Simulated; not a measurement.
# Data sheet: SiBCN (DFT)

SiBCN:
```xyz
4
Lattice="1.4151 0.8170 4.6419 -1.4151 0.8170 4.6419 0.0000 -1.6341 4.6419" Properties=species:S:1:pos:R:3 pbc="T T T"
B      0.0000     0.0000    13.8467
N      0.0000     0.0000     1.6535
Si     0.0000     0.0000     7.0216
C      0.0000     0.0000     8.8117
```

Space group R3m (No. 160); conventional cell a = b = 2.8303 Å, c = 13.9258 Å, α = β = 90.00°, γ = 120.00°.

Method: plane-wave PAW PBEsol. Structure relaxed to zero pressure with the same functional. Other levels are named where they apply.

### Cell and energy

| Quantity | Result |
|---|---|
| Volume per atom | 8.05 Å³ |
| Density | 3.35 g/cm³ |
| Formation energy from the elements (no fitted shifts) | -0.45 eV/atom |

### Electronic structure

| Quantity | Result |
|---|---|
| Band gap | 0.14 eV (indirect) |
| Valence-band maximum | at Γ |
| Conduction-band minimum | at F (3 equivalent valleys) |
| Smallest direct gap on the standard path | 2.23 eV |
| Electron effective mass | 0.26, 0.31, 0.61 mₑ (principal values) |
| HSE06 gap on the PBEsol cell | 1.17 eV |

### Mechanics

| Property | Result |
|---|---|
| Elastic constants (relaxed ions, GPa) | C11 = 632, C12 = 116, C13 = 92.3, C14 = -62.5, C33 = 552, C44 = 180 |
| Mechanical stability | stable (all eigenvalues of C positive) |
| Hill bulk and shear moduli | 268 and 214 GPa |
| Young's modulus | 506 GPa |
| Poisson's ratio | 0.18 |
| Debye temperature from the elastic constants | 1310 K |

### Dielectric response

| Quantity | Result |
|---|---|
| Electronic dielectric constant ε∞ (DFPT) | 6.13 (xx = yy), 6.70 (zz) |
| Static dielectric constant ε0 (ions relaxed, cell fixed) | 10.3 (xx = yy), 12.1 (zz) |
| Born charges (a third of the trace) | B +1.54, N -2.61, Si +3.13, C -2.06 e |

### Phonons

| Item | Value |
|---|---|
| Highest zone-centre frequency (without LO–TO term) | 973 cm⁻¹ |
| Zone-centre stability | no imaginary mode at Γ |

The start of the workflow was typed in or built on a structure type; neither database checked (COD, Materials Project) lists it. Its standing as an ambient phase is unchecked. Symmetry was held in the PBEsol relaxation. The volume moved by -19 % from the start of the relaxation. The references are the lowest solids computed at this level, not always the standard phases (solids in place of the gases).

Potentials: the earlier of the program's two PAW sets. The files were generated under PBE; for other functionals the program regenerates the frozen cores, and for LDA and PBEsol the local potential too.
